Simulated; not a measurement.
FePt:
```cif
data_FePt
_chemical_formula_sum 'Fe1 Pt1'
_space_group_name_H-M_alt 'P 1'
_space_group_IT_number 1
_cell_length_a 2.68841
_cell_length_b 2.68841
_cell_length_c 3.71303
_cell_angle_alpha 90.000
_cell_angle_beta 90.000
_cell_angle_gamma 90.000
loop_
_space_group_symop_operation_xyz
  'x, y, z'
loop_
_atom_site_label
_atom_site_type_symbol
_atom_site_fract_x
_atom_site_fract_y
_atom_site_fract_z
_atom_site_occupancy
Fe1 Fe 0.00000 0.00000 0.00000 1
Pt1 Pt 0.50000 0.50000 0.50000 1
```
The run started spin-polarised and ended ferromagnetic.

Relaxed with PBEsol.

Which orbitals make up the states near the Fermi level in PBEsol in a plane-wave PAW code?

Within 0.5 eV of the Fermi level: Fe 3d 63 %, Pt 5d 26 %. Projections are on Löwdin-orthogonalised atomic valence shells; empty p or d shells of many metals are not among them.

Tabulate the density of states.

States/eV per cell of 2 atoms, in 0.25 eV bins, energy from the Fermi level.

```tsv
E (eV)	total	Pt 5d	Fe 3d	Pt 6s
-7.85	0.30	0.03	0.01	0.17
-7.60	0.33	0.04	0.01	0.18
-7.35	0.37	0.06	0.02	0.19
-7.10	0.46	0.11	0.03	0.21
-6.85	0.68	0.25	0.07	0.23
-6.60	1.03	0.50	0.13	0.25
-6.35	1.51	0.87	0.19	0.26
-6.10	1.93	1.24	0.24	0.20
-5.85	2.37	1.56	0.36	0.15
-5.60	2.66	1.78	0.49	0.13
-5.35	2.58	1.77	0.51	0.11
-5.10	2.46	1.81	0.46	0.09
-4.85	2.74	1.99	0.55	0.12
-4.60	2.14	1.50	0.49	0.07
-4.35	2.21	1.54	0.50	0.08
-4.10	2.50	1.70	0.61	0.09
-3.85	2.73	1.69	0.81	0.10
-3.60	2.46	1.38	0.86	0.09
-3.35	3.19	1.60	1.36	0.09
-3.10	3.23	1.38	1.62	0.08
-2.85	3.10	1.25	1.63	0.08
-2.60	3.03	1.29	1.54	0.06
-2.35	3.59	1.70	1.67	0.07
-2.10	3.01	1.28	1.53	0.06
-1.85	2.73	1.19	1.33	0.06
-1.60	2.13	0.88	1.03	0.05
-1.35	2.41	0.96	1.21	0.04
-1.10	3.15	1.02	1.85	0.04
-0.85	3.05	1.06	1.72	0.04
-0.60	3.29	1.21	1.88	0.04
-0.35	2.32	0.75	1.38	0.05
-0.10	1.38	0.32	0.89	0.05
0.15	1.15	0.25	0.72	0.05
0.40	1.48	0.27	1.03	0.05
0.65	2.50	0.40	1.90	0.05
0.90	2.29	0.47	1.61	0.06
1.15	2.39	0.50	1.67	0.07
1.40	2.28	0.39	1.68	0.06
1.65	2.41	0.37	1.81	0.07
1.90	0.85	0.14	0.46	0.08
2.15	0.68	0.13	0.26	0.10
2.40	0.72	0.14	0.22	0.13
2.65	0.61	0.10	0.16	0.10
2.90	0.61	0.09	0.15	0.10
3.15	0.60	0.08	0.14	0.10
3.40	0.56	0.07	0.11	0.09
3.65	0.53	0.06	0.09	0.09
3.90	0.50	0.05	0.08	0.08
4.15	0.48	0.04	0.07	0.07
4.40	0.45	0.03	0.06	0.07
4.65	0.42	0.03	0.05	0.06
```

Space group P4/mmm (L1₀ or tetragonal B2). The PBEsol relaxation kept the symmetry of its start. Spin order of the final state: ferromagnetic, chosen from 5 collinear starts compared on coarse meshes (ties went to the first, and starts can fall back to one state), not a proven ground state: on those meshes the antiferromagnet with alternating Fe layers, q = (0 0 1)/2, lay marginally lower. Textbook magnetic order: ferromagnetic. Scalar-relativistic: spin–orbit coupling is off unless named, which matters more the heavier the elements.

Potentials: the later of the program's two PAW sets.
